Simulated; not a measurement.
CaF2 (fluorite)

```
CaF2
1.0
    0.00000     2.75548     2.75548
    2.75548     0.00000     2.75548
    2.75548     2.75548     0.00000
Ca F
1 2
Direct
  0.00000   0.00000   0.00000
  0.75000   0.75000   0.75000
  0.25000   0.25000   0.25000
```

The atoms are displaced by Q × the pattern below (from a DFPT mode at Γ, largest move 1; Q in Å), at fixed cell. It is one choice among 3 degenerate patterns.

| atom | x | y | z |
|---|---|---|---|
| F2 | 0.000 | 0.000 | 1.000 |
| F3 | 0.000 | 0.000 | -1.000 |

Atoms not listed stay in place.

These are PBE (plane waves to 420 eV, PAW, scalar-relativistic) values and carry that method's errors. k mesh 8×8×8 (Γ-centred), Fermi-Dirac smearing 0.05 eV. Energies are smeared free energies. Stress and pressure are positive under compression. CaF2 was relaxed with its symmetry unable to fall. The relaxation of CaF2 began in Pca2_1 and ended in this group. ΔE is measured from the undisplaced structure.

| Q (Å) | ΔE (meV/cell) | P (GPa) | −dE/dQ from forces (eV/Å) |
|---|---|---|---|
| -0.100 | 66.8 | 0.63 | 1.365 |
| -0.083 | 46.1 | 0.43 | 1.122 |
| -0.067 | 29.3 | 0.28 | 0.888 |
| -0.050 | 16.4 | 0.16 | 0.660 |
| -0.033 | 7.3 | 0.07 | 0.438 |
| -0.017 | 1.8 | 0.02 | 0.218 |
| 0.000 | 0.0 | 0.00 | 0.000 |
| 0.017 | 1.8 | 0.02 | -0.218 |
| 0.033 | 7.3 | 0.07 | -0.438 |
| 0.050 | 16.4 | 0.16 | -0.660 |
| 0.067 | 29.3 | 0.28 | -0.888 |
| 0.083 | 46.1 | 0.43 | -1.122 |
| 0.100 | 66.8 | 0.63 | -1.365 |

What the scan shows:

The energy at Q = 0.100 Å is 66.8 meV/cell. Space group of the distorted cell: Immm (No. 71), lowered from Fm-3m. Symmetry of the curve: even: the same for both signs. Shape of the curve: a single well with its minimum at or next to zero displacement. Harmonic wavenumber from the curvature (finite differences): 306 cm⁻¹. Wavenumber by perturbation theory (DFPT, on the same k mesh): 306 cm⁻¹.

The 13 points together took around 60 core-seconds (rough).

(For displaced atoms, the force is minus the slope of the energy, and its curvature is a force constant, which sets phonon frequencies.)
